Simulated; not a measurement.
## From formation energies to a reaction energy: Ta2AlN3

These are results of DFT PBE, scalar-relativistic, plane waves, PAW, not measurements. Settings: cutoff 420 eV, Γ-centred meshes spaced at most about 0.3 Å⁻¹, and about 0.25 Å⁻¹ or finer for metals (2π included), Gaussian smearing. No spin polarisation.

The zero of energy is the elements' standard structures at the same level (N₂ as a molecule); no fitted shifts are applied.

Temperature and zero-point effects are left out. Spin–orbit coupling, which can matter for Ta, is left out.

A trial structure of Ta2AlN3 (reached from: a relaxed cell, shaken at random and relaxed again; relaxed: space group P2_1/m (No. 11), a = 5.188 Å, b = 2.944 Å, c = 7.964 Å, β = 90.5°) has a formation energy of -0.923 eV/atom. At its composition the lowest mixture among the elements and 10 reference phases computed alike (others may be missing) consists of these:

| phase | source | ΔE_f (eV/atom) |
| --- | --- | --- |
| AlN (P6_3mc) | COD | -1.368 |
| TaN (P-62m) | Materials Project | -1.164 |

Question: Write the balanced decomposition and find its energy per atom, per formula unit and per mole of formula units.

Answer: Balancing Ta, Al and N gives Ta2AlN3 → AlN + 2 TaN. The left side holds 6 atoms, and the products take 2/6 (AlN) and 4/6 (TaN) of them. The mixture therefore lies at 2/6 × (-1.368) + 4/6 × (-1.164) = -1.232 eV/atom. The reaction energy is -1.232 − (-0.923) = -0.309 eV/atom. Times 6 atoms that is -1.854 eV per Ta2AlN3, and times 96.485 it is -179 kJ per mole of Ta2AlN3. Decomposition is downhill, so the trial structure is unstable against this mixture.
